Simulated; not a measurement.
**Te2O3: from a guess to a relaxed structure**

The calculation used an electronic-structure code, DFT PBE, scalar-relativistic, plane waves, PAW. Cutoff 420 eV, Gaussian smearing, Γ-centred meshes. Cell and atoms relax first on a coarse mesh, the cell is then made exact in the group found at 0.06 to 0.08 Å, and last on a converged mesh; the steps can't lower the symmetry of their start. No spin polarisation.

This trial cell of Te2O3 was written down by chemical analogy (P2_1/m, No. 11). Its size is a guess.

```
Te O
1.0
     4.75000    0.00000    0.00000
     0.00000    5.70000    0.00000
    -2.33475    0.00000    6.78281
Te O
4 6
Direct
  0.04800 0.75000 0.17500
  0.64800 0.25000 0.29300
  0.95200 0.25000 0.82500
  0.35200 0.75000 0.70700
  0.31800 0.53000 0.32500
  0.31800 0.97000 0.32500
  0.62000 0.75000 0.11000
  0.68200 0.03000 0.67500
  0.68200 0.47000 0.67500
  0.38000 0.25000 0.89000
```

Energies over the elements count from the elements' standard structures at the same level (O₂ as a molecule), with no fitted energy shifts.

**Question.** Where does the relaxation end?

**Answer.** The symmetry stays P2_1/m (No. 11). The volume per atom grows by 7.7 %, from 18.4 to 19.8 Å³. The shortest distance stays 1.86 Å (Te–O). The end is written in a standard setting, so origin, axes and order of atoms can differ from the start's. Conventional cell: a = 4.557 Å, b = 5.477 Å, c = 7.986 Å, β = 97.0°. Around Te on its first site lie 1 O at 1.86 Å and 2 O at 1.98 Å; Te on its second site is surrounded by 2 O at 1.99 Å; O on a site of symmetry 1 is surrounded by 2 Te at 1.98–1.99 Å; around O on a site of symmetry m lies 1 Te at 1.86 Å.

```cif
data_structure
_symmetry_space_group_name_H-M 'P 1'
_symmetry_Int_Tables_number 1
_cell_length_a 4.5575
_cell_length_b 5.4770
_cell_length_c 7.9860
_cell_angle_alpha 90.000
_cell_angle_beta 97.017
_cell_angle_gamma 90.000
_cell_volume 197.85
loop_
_atom_site_label
_atom_site_type_symbol
_atom_site_fract_x
_atom_site_fract_y
_atom_site_fract_z
_atom_site_occupancy
Te1 Te 0.80484 0.25000 0.12106 1
Te2 Te 0.53733 0.75000 0.33842 1
Te3 Te 0.19516 0.75000 0.87894 1
Te4 Te 0.46267 0.25000 0.66158 1
O1 O 0.83836 0.49752 0.30251 1
O2 O 0.83836 0.00248 0.30251 1
O3 O 0.20303 0.25000 0.09232 1
O4 O 0.16164 0.99752 0.69749 1
O5 O 0.16164 0.50248 0.69749 1
O6 O 0.79697 0.75000 0.90768 1
```

**Question.** Give its energy and gap.

**Answer.** The formation energy is −0.658 eV/atom and the gap on the 8×8×6 mesh of the 10-atom cell is 0.43 eV.

Whether it is stable depends on the other phases of the system, which aren't compared here.

The last run used Gaussian smearing of 0.02 eV. No dispersion correction is applied, so the spacing and binding between layers, chains or molecules are poorly described. Spin–orbit coupling, which can matter for Te, is left out. Kohn–Sham gaps at this level usually fall short of measured ones. The missing spin–orbit coupling can work the other way here. The reference form of Te is held partly by dispersion forces, which this level lacks. A structure relaxed within its symmetry needn't be a true minimum.

Cost: 3 of the runs behind this (inputs of 10 atoms; 1 unconverged or failed) lasted 2.9 to 14 min of wall time each, on one thread of Arm Neoverse V2. Launch command: `dft run input.yaml --threads 1 --pin off --max-ram 2560MiB --backend cpu --events-out ev --progress --plain --runs-dir out`. The hosts were shared with other jobs. The program was a development build.
